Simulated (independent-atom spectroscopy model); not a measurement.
Calculated thin-foil intensities (RBEB ionisation, xraylib yields and rates) for an ideal detector. Only a fixed set of main lines is modelled (Kα, Kβ; from Sc Lℓ, Lη, Lα, Lβ1-4,6,15, Lγ1-3; from Gd Mα and Mβ, which are rough), and Siegbahn partners within 80 eV are merged at their weighted mean. Lines under 0.5 % are left out. Conditions: 100 keV beam, spectrum up to 20 keV.

Question: Every element of the compound shows at least one peak. Which elements are present, and in what ratio?

```
energy (keV)  relative intensity
       1.686                 3.9
       1.762                 1.5
       1.922               100.0
       1.996                42.6
       2.035                0.61
       2.068                 6.3
       2.078                0.51
       2.121                74.1
       2.203                39.7
       2.347                0.87
       8.494                 2.1
       9.628                 4.3
       9.713                37.7
      11.160                0.52
      11.205                 1.9
      11.443                14.6
      11.583                 7.8
      11.610                 2.2
      13.382                 2.9
      13.807                0.59
      14.933                44.5
      16.734                 7.2
      17.013                0.98
```

In this model the signal per atom, relative to the largest, is 0.675 for the peak at 1.922, 1.00 for the peak at 2.121.

Answer: Y₂Au. Assignments: 1.686 Y Lℓ, 1.762 Y Lη, 1.922 Y Lα1,2, 1.996 Y Lβ1, 2.035 Y Lβ6, 2.068 Y Lβ3,4, 2.078 Y Lβ2,15, 2.121 Au Mα1,2, 2.203 Au Mβ, 2.347 Y Lγ2,3, 8.494 Au Lℓ, 9.628 Au Lα2, 9.713 Au Lα1, 11.160 Au Lβ6, 11.205 Au Lβ4, 11.443 Au Lβ1, 11.583 Au Lβ2,15, 11.610 Au Lβ3, 13.382 Au Lγ1, 13.807 Au Lγ3, 14.933 Y Kα1,2, 16.734 Y Kβ1,3, 17.013 Y Kβ2. Intensity over signal per atom gives Y 100.0/0.675 ≈ 150, Au 74.1/1.00 ≈ 74, in the ratio 2 : 1.
